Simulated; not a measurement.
GdTe₂:
```
CELL_PARAMETERS angstrom
      4.46200     0.00000     0.00000
      0.00000     4.46200     0.00000
      0.00000     0.00000     8.97060
ATOMIC_POSITIONS crystal
  Gd 0.00000 0.50000 0.72819
  Gd 0.50000 0.00000 0.27181
  Te 0.00000 0.00000 0.00000
  Te 0.50000 0.50000 0.00000
  Te 0.00000 0.50000 0.37036
  Te 0.50000 0.00000 0.62964
```
The run started spin-polarised and ended ferromagnetic.

Relaxed with r²SCAN. Special points in fractions of this cell's reciprocal vectors: Γ (0.000, 0.000, 0.000); X (0.000, 0.500, 0.000); M (0.500, 0.500, 0.000); Z (0.000, 0.000, 0.500); R (0.000, 0.500, 0.500); A (0.500, 0.500, 0.500).

**Question.** List the band energies nearest the Fermi level at these points for DFT-r²SCAN with PAW potentials.

**Answer.** In eV from the Fermi level; about four levels below and three above (degenerate sets whole), none deeper than 8.9 eV; points with the same levels are listed once.

```csv
k,below,above
Γ ↑,-1.07 -1.07 -0.81 -0.14,0.55 0.55 0.80
X ↑,-2.33 -2.33 -2.04 -2.04,1.73 1.73 2.20 2.20
M ↑,-2.97 -2.97 -1.98 -1.98,2.14 2.14 2.22 2.22
Z ↑,-2.52 -2.11 -1.01 -1.01,0.25 0.70 0.70
R ↑,-2.25 -2.25 -0.99 -0.99,1.66 1.66 2.12 2.12
A ↑,-2.51 -2.51 -2.29 -2.29,1.76 1.76 2.15 2.15
Γ ↓,-2.37 -1.26 -1.26 -0.73,0.35 0.63 0.63
X ↓,-2.39 -2.39 -2.02 -2.02,0.78 0.78 0.84 0.84
M ↓,-2.84 -2.84 -1.90 -1.90,0.79 0.79 0.79 0.79
Z ↓,-2.42 -2.03 -1.19 -1.19,0.59 0.59 0.63
R ↓,-2.25 -2.25 -1.10 -1.10,0.78 0.78 0.84 0.84 0.85 0.85
A ↓,-2.43 -2.43 -2.20 -2.20,0.79 0.79 0.80 0.80
```

Space group P4/nmm. The workflow started from a Materials Project entry (that database holds measured and hypothetical structures alike); the Crystallography Open Database copy checked does not list it. Whether it is the stable phase at ambient conditions was not checked. Symmetry was held in the r²SCAN relaxation; whether a distortion lowers the energy is not shown. Magnetic state: ferromagnetic, chosen from 3 collinear starts compared on coarse meshes (ties went to the first, and starts can fall back to one state), not a proven ground state. The 4f shell of Gd is half filled, with every majority-spin 4f orbital occupied, so this spin state leaves no choice of 4f orbital occupation. No Hubbard U is applied. Spin–orbit coupling is left out wherever it is not named.

Potentials: the later of the program's two PAW sets.
